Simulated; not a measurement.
Cr:
```yaml
crystal:
  lattice:
    - [2.86579, 0.00000, 0.00000]
    - [0.00000, 2.86579, 0.00000]
    - [0.00000, 0.00000, 2.86579]
  atoms:
    - { symbol: Cr, position: [0.00000, 0.00000, 0.00000] }
    - { symbol: Cr, position: [0.50000, 0.50000, 0.50000] }
```

Relaxed with PBE. The run started spin-polarised and ended antiferromagnetic, with opposite moments on the two atoms. Special points in fractions of this cell's reciprocal vectors: Γ (0.000, 0.000, 0.000); X (0.000, 0.500, 0.000); M (0.500, 0.500, 0.000); R (0.500, 0.500, 0.500).

List the band energies nearest the Fermi level at these points for plane-wave PAW PBE.

In eV from the Fermi level; about four levels below and three above (degenerate sets whole), none deeper than 8.9 eV; points with the same levels are listed once.

```json
[
 {"k": "Γ ↑", "below": "-4.16 -4.16 -0.86 -0.86 -0.86", "above": "1.27 1.27 2.63 2.63 2.63"},
 {"k": "X ↑", "below": "-2.01 -1.30 -0.77 -0.77", "above": "0.21 0.21 0.25"},
 {"k": "M ↑", "below": "-4.37 -4.24 -2.35 -2.35", "above": "1.08 1.08 1.14"},
 {"k": "R ↑", "below": "-2.54 -2.54 -2.54 -1.87 -1.87 -1.87", "above": "1.21 1.21 2.08 2.08"}
]
```

Space group Im-3m (bcc (W type)). The cell was relaxed with PBE under the symmetry of its start, as lowered by the spin order. The final state is antiferromagnetic, chosen from 4 collinear starts compared on coarse meshes (ties went to the first, and starts can fall back to one state), not a proven ground state. Textbook magnetic order: a spin-density-wave antiferromagnet. Point labels and valley counts follow the cell and symmetry of the run, lower than the named group.

Potentials: the later of the program's two PAW sets.
